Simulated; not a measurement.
### Question
NbAs in space group I4_1md (No. 109; Nb on 4a, As on 4a) is relaxed with plane-wave PAW PBEsol. What lattice parameters of the conventional cell result?

### Answer
a = 3.439 Å, c = 11.595 Å.

### Question
Give the free coordinates with the occupied sites.

### Answer
In one choice of origin and axes:

```json
[
 {"atom": "Nb", "site": "4a", "symmetry": "2mm.", "x": "0.0000", "y": "0.0000", "z": "0.7487"},
 {"atom": "As", "site": "4a", "symmetry": "2mm.", "x": "0.0000", "y": "0.0000", "z": "0.1673"}
]
```

### Question
Is it a metal or does it have a gap at this level?

### Answer
No gap at this level.

Symmetry was held in the PBEsol relaxation. The run is not spin-polarised. A small band overlap can be real or an error of a semilocal functional. Spin–orbit coupling is left out wherever it is not named.

Potentials: the later of the program's two PAW sets.
